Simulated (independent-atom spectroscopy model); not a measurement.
## Data sheet for NbAs from an independent-atom model

Density 8.011 g/cm³ (from a cell in the Crystallography Open Database); formula mass 168 g/mol; mass fractions Nb 55.4 %, As 44.6 %.

**Neutron scattering length density.** Computed from tabulated neutron scattering lengths and cross sections; absorption goes as the wavelength, and magnetic scattering is left out.

Wavelength 4 Å.

```
Scattering length density                                : 3.92 × 10⁻⁶ Å⁻²
Critical q                                               : 0.0140 Å⁻¹
Absorption coefficient                                   : 0.361 cm⁻¹
Incoherent coefficient                                   : 0.00179 cm⁻¹
N × coherent cross section (no crystal structure)        : 0.336 cm⁻¹
1/e length, absorption and incoherent                    : 27.5 mm
X-ray scattering length density at Cu Kα (rₑNΣf₁, Henke) : 59.1 × 10⁻⁶ Å⁻²
```

**Ion backscattering.** Calculated for a thin film: kinematic factor at the mean atomic weight, Rutherford cross section in the laboratory frame with L'Ecuyer screening, area = atoms × cross section. Energy loss, isotope splitting and nuclear resonances are left out, resolution is ideal, and atoms about as light as the ion give no peak.

Conditions: 3 MeV ⁷Li ions, scattering angle 150°.

```csv
energy (keV),assignment,relative intensity,kinematic factor,cross section (b/sr)
2113,As,64.6,0.7043,1.59
2262,Nb,100.0,0.7540,2.46
```
